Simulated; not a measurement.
A generated cell, not matched to a known phase here, of KPb(SO4)2: R32, hexagonal axes (No. 155), hR12; a = 5.015 Å, b = 5.015 Å, c = 24.162 Å, α = 90.00°, β = 90.00°, γ = 120.00°; K 3b (0.000, 0.000, 0.500); Pb 3a (0.000, 0.000, 0.000); S 6c (0.000, 0.000, 0.250); O 18f (0.653, 0.047, 0.062); O 6c (0.000, 0.000, 0.190). Level of theory: r2SCAN (plane waves to 500 eV, PAW, scalar-relativistic). Element references, the lowest calculated here: K (the ambient body-centred cubic form, left slightly distorted by the relaxation), S (Fddd), Pb (Fm-3m), O (C2/m, ferromagnetic, forced by one molecule a cell; α-O2 is antiferromagnetic); gases are represented by their molecular solids.

Task: Give the formation energy of this R32 form of KPb(SO4)2 from the elements at the level r2SCAN.

Result: -1.52 eV/atom.

A lower structure of this composition may exist, and whether it forms at all is not checked here.

Static energies, no anion corrections, no zero-point energy. Values are rounded to 0.01 eV/atom. Not shown to be the ambient phase of their composition (a lower form may be missing, and a cell relaxed within its start's symmetry can be a saddle point): KPb(SO4)2 (R32). Spin-orbit coupling is missing from these energies, which matters for elements this heavy. Spin states reached: ferromagnetic, non-magnetic; non-magnetic ones ran without spin or lost their moments; spin orders were not searched systematically.
